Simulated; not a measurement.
Si₂Os:
```cif
data_Os16Si32
_chemical_formula_sum 'Si32 Os16'
_space_group_name_H-M_alt 'Cmce'
_space_group_IT_number 64
_space_group_name_Hall '-C 2ac 2'
_cell_length_a 10.17103
_cell_length_b 8.10753
_cell_length_c 8.22158
_cell_angle_alpha 90.000
_cell_angle_beta 90.000
_cell_angle_gamma 90.000
loop_
_atom_site_label
_atom_site_type_symbol
_atom_site_symmetry_multiplicity
_atom_site_Wyckoff_symbol
_atom_site_fract_x
_atom_site_fract_y
_atom_site_fract_z
_atom_site_occupancy
Si1 Si 16 g 0.12703 0.44811 0.22465 1
Si2 Si 16 g 0.37206 0.22252 0.05770 1
Os1 Os 8 f 0.00000 0.18898 0.18280 1
Os2 Os 8 d 0.21547 0.00000 0.00000 1
```
(The calculation used a cell of 24 atoms; values per cell refer to that cell.)

Relaxed at zero pressure with plane-wave PAW r²SCAN.

Task: The volume is lowered by 6 % and shape and atoms relax at that volume. What pressure results, and how do the axes share the change?

Result: 15.6 GPa; a -2.5 %, b -1.6 %, c -2.0 %; the energy rises by 39 meV/atom.

Task: The gap sampled on the k-mesh is 1.11 eV before. And after?

Result: 1.31 eV.

Task: Give the new structure.

Result: 
Space group Cmce (No. 64); a = 9.9122 Å, b = 7.9766 Å, c = 8.0603 Å, α = β = γ = 90.00°

```tsv
atom	site	symmetry	x	y	z
Si	16g	1	0.1270	0.4457	0.2224
Si	16g	1	0.3712	0.2212	0.0604
Os	8f	m..	0.0000	0.1863	0.1806
Os	8d	2..	0.2132	0.0000	0.0000
```

The phase is kept; no other phase was compared at this pressure.

The first step of the workflow began from a Materials Project structure, measured or hypothetical; the Crystallography Open Database copy checked does not list it. Whether it is the stable phase at ambient conditions was not checked. The r²SCAN relaxation kept the symmetry of its start; its stability against distortions is not shown here. No spin polarisation was allowed. Spin–orbit coupling is left out wherever it is not named.

Potentials: the later of the program's two PAW sets.
